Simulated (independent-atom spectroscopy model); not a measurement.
## X-ray reflectivity of Sn / NbN / MgF₂ / MoSe₂ / Si

Model calculation of the specular X-ray reflectivity by Parratt recursion with Névot-Croce roughness and Henke factors; no beam divergence or background; θ is the grazing angle of incidence, not 2θ. Photon energy 8047.8 eV; layers from the top.

```csv
layer,density (g/cm³),thickness (nm),roughness of its top (nm)
Sn,6.53,27.7,0.5
NbN,7.69,7.04,0.36
MgF₂,2.69,2,0.3
MoSe₂,6.13,19.5,0.46
Si,2.33,substrate,0.95
```

(θ (°), log₁₀ R): (0.070, -0.02), (0.090, -0.03), (0.110, -0.03), (0.130, -0.04), (0.150, -0.05), (0.170, -0.06), (0.190, -0.06), (0.210, -0.08), (0.230, -0.09), (0.250, -0.10), (0.270, -0.12), (0.290, -0.15), (0.310, -0.20), (0.330, -0.30), (0.350, -0.52), (0.370, -0.81), (0.390, -0.76), (0.410, -1.17), (0.430, -1.52), (0.450, -1.39), (0.470, -1.19), (0.490, -1.23), (0.510, -1.95), (0.530, -2.28), (0.550, -1.57), (0.570, -1.56), (0.590, -1.75), (0.610, -2.08), (0.630, -3.31), (0.650, -2.29), (0.670, -1.83), (0.690, -1.90), (0.710, -2.45), (0.730, -3.32), (0.750, -2.61), (0.770, -2.43), (0.790, -2.39), (0.810, -2.49), (0.830, -3.04), (0.850, -3.70)

The reflectivity stays below one half from 0.35° on. Away from its ends the grid shows 5 minima deeper than 0.02 in log₁₀ R, and log₁₀ R is -3.7 at 0.85°. Above the critical angle this step would barely resolve the fastest fringes.
